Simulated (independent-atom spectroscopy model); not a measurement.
Photoelectron survey of CaHBr

Material: CaHBr, density 3.413 g/cm³ (from a cell in the Crystallography Open Database). Simulated without chemical shifts from Dirac-Slater cross sections, dipole angular factors and TPP-2M paths; analyser transmission is flat. The TPP-2M gap parameter is set to 0, which shortens the paths if the solid is an insulator. Listed are full shells bound by more than 14 eV, with kinetic energy above 150 eV and area above 1 % of the strongest (a doublet is listed only if both partners pass the cuts on binding and kinetic energy, and then whole if its stronger partner passes 1 %); Auger lines and the 2s levels of N, O and F are left out, and shallow levels are bands in real solids.

Conditions: photon energy 1486.7 eV, 54.7° between source and analyser.

Peaks as binding energy (eV) (assignment, relative intensity): 25.4 (Ca 3p, 16.6), 27.0 (Br 4s, 6.1), 44.3 (Ca 3s, 11.5), 69.0 (Br 3d5/2, 53.8), 70.0 (Br 3d3/2, 37.0), 182.0 (Br 3p3/2, 100.0), 189.0 (Br 3p1/2, 51.6), 257.0 (Br 3s, 44.7), 346.2 (Ca 2p3/2, 89.5), 349.7 (Ca 2p1/2, 45.9), 438.4 (Ca 2s, 66.8).

Q: How do the shares of the listed intensity compare with the atomic fractions?

A: Br: 56.0 % of the intensity, 33.3 % of the atoms; Ca: 44.0 % of the intensity, 33.3 % of the atoms. Subshell cross sections and mean free paths differ from peak to peak. No peak is listed for H (not excited, outside the range or under the cut).
